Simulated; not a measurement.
# LaBi2Au, a database entry at a rescaled volume

```
CELL_PARAMETERS angstrom
4.67550 0.00000 0.00000
0.00000 4.67550 0.00000
0.00000 0.00000 10.04883
ATOMIC_POSITIONS crystal
Bi 0.25000 0.25000 0.81800
Bi 0.75000 0.75000 0.18200
La 0.75000 0.75000 0.76220
La 0.25000 0.25000 0.23780
Bi 0.75000 0.25000 0.50000
Bi 0.25000 0.75000 0.50000
Au 0.75000 0.25000 0.00000
Au 0.25000 0.75000 0.00000
```

Single point with PBE, no spin polarisation. Cutoff 420 eV, PAW datasets, 7×7×4 Γ-centred k mesh, fermi-dirac filling (width 0.1 eV).

What does the stress say?

The pressure is 2.6 GPa (compression positive), so with the atoms held at these fractions the cell would first expand.

Is there a gap?

It is a metal, with about 2.5 states/eV a cell as the mean within 0.25 eV of the Fermi level, mostly Bi p (53 %) and La d (20 %).

What is the formation energy?

-0.65 eV an atom against the elements' usual phases (free molecules for gases, crystals otherwise, with no correction for O₂ or N₂), so it is bound against them; other compounds may still compete. Relaxing would lower it.

Describe some of the short contacts.

Bi–Au at 2.97 Å: least valence density 0.28 e/Å³ and ELF 0.29 there. Bi–Bi at 3.31 Å: least valence density 0.19 e/Å³ and ELF 0.33 there. Au–Au at 3.31 Å: least valence density 0.16 e/Å³ and ELF 0.16 there. These are pseudo-fields; inside the PAW spheres they differ from the all-electron ones.

Origin: a database entry at a rescaled volume. Caveats: f levels without a U or exact exchange are poorly placed.

Time and hardware: the run behind this (8 atoms in its input) needed 1.7 min on one thread (processor not recorded). The program was a development build.
